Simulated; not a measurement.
MgSiN₂:
```xyz
16
Lattice="5.2760 0.0000 0.0000 0.0000 6.4717 0.0000 0.0000 0.0000 4.9939" Properties=species:S:1:pos:R:3 pbc="T T T"
N      0.2550     0.6187     1.7327
N      5.0210     5.8530     4.2296
N      2.3830     3.8546     4.2296
N      2.8930     2.6171     1.7327
N      0.5743     4.2420     2.0467
N      4.7017     2.2297     4.5437
N      2.0637     1.0061     4.5437
N      3.2123     5.4656     2.0467
Si     0.3704     0.8121     4.9912
Si     4.9056     5.6596     2.4942
Si     2.2676     4.0480     2.4942
Si     3.0084     2.4238     4.9912
Mg     0.4434     4.0303     4.9325
Mg     4.8326     2.4414     2.4356
Mg     2.1946     0.7944     2.4356
Mg     3.0815     5.6773     4.9325
```

Relaxed with PBEsol. Independent-particle spectrum: no excitons, no local fields, no scissors shift; 0.1 eV broadening; ε₁ of the summed bands alone.

Q: Tabulate the dielectric function from DFT-PBEsol with PAW potentials.

A: 

| E (eV) | ε₁ xx | ε₂ xx | ε₁ yy | ε₂ yy | ε₁ zz | ε₂ zz |
|---|---|---|---|---|---|---|
| 0.0 | 4.51 | 0.00 | 4.46 | 0.00 | 4.57 | 0.00 |
| 0.5 | 4.52 | 0.00 | 4.47 | 0.00 | 4.58 | 0.00 |
| 1.0 | 4.56 | 0.00 | 4.51 | 0.00 | 4.62 | 0.00 |
| 1.5 | 4.63 | 0.00 | 4.57 | 0.00 | 4.69 | 0.00 |
| 2.0 | 4.74 | 0.00 | 4.67 | 0.00 | 4.80 | 0.00 |
| 2.5 | 4.88 | 0.00 | 4.81 | 0.00 | 4.96 | 0.00 |
| 3.0 | 5.09 | 0.00 | 5.00 | 0.00 | 5.17 | 0.00 |
| 3.5 | 5.37 | 0.00 | 5.27 | 0.00 | 5.47 | 0.00 |
| 4.0 | 5.80 | 0.00 | 5.67 | 0.00 | 5.92 | 0.00 |
| 4.5 | 6.53 | 0.00 | 6.31 | 0.00 | 6.83 | 0.09 |
| 5.0 | 7.61 | 0.62 | 7.54 | 0.53 | 7.83 | 0.75 |
| 5.5 | 9.96 | 2.65 | 9.58 | 2.32 | 9.12 | 2.63 |
| 6.0 | 7.78 | 3.98 | 7.48 | 4.18 | 8.13 | 4.19 |
| 6.5 | 6.39 | 5.84 | 7.60 | 5.75 | 8.61 | 6.88 |
| 7.0 | 5.29 | 6.86 | 3.86 | 5.65 | 3.47 | 7.91 |
| 7.5 | 4.01 | 5.99 | 4.54 | 5.97 | 3.00 | 6.37 |
| 8.0 | 3.10 | 5.73 | 3.31 | 6.06 | 2.96 | 5.38 |
| 8.5 | 2.75 | 6.50 | 3.27 | 5.47 | 2.42 | 5.42 |
| 9.0 | 1.60 | 5.80 | 2.73 | 5.51 | 1.97 | 4.89 |
| 9.5 | 0.54 | 5.59 | 1.80 | 6.51 | 2.52 | 5.38 |
| 10.0 | 0.47 | 5.03 | 0.65 | 5.87 | 1.43 | 6.00 |
| 10.5 | 0.38 | 4.92 | 0.71 | 5.21 | 0.33 | 5.75 |
| 11.0 | -0.06 | 4.55 | 0.09 | 5.47 | -0.27 | 5.31 |
| 11.5 | -0.17 | 3.83 | -0.15 | 4.65 | -0.45 | 4.46 |
| 12.0 | -0.07 | 4.29 | -1.31 | 4.71 | -0.71 | 3.87 |

Q: From ε at 4.7 eV (xx: 7.07 + 0.18i), find n, k, the normal reflectivity and the absorption coefficient.

A: n = 2.66, k = 0.034, R = 21 %, α = 2kE/ħc = 16000 cm⁻¹.

With all bands, ε∞ without local fields is 4.63 (xx), 4.57 (yy), 4.68 (zz). DFPT, with local fields, gives 4.43 (xx), 4.35 (yy), 4.49 (zz).

Space group Pna2_1. The PBEsol relaxation kept the symmetry of its start; of distortions, only those at the zone centre were tested.

Potentials: the later of the program's two PAW sets.
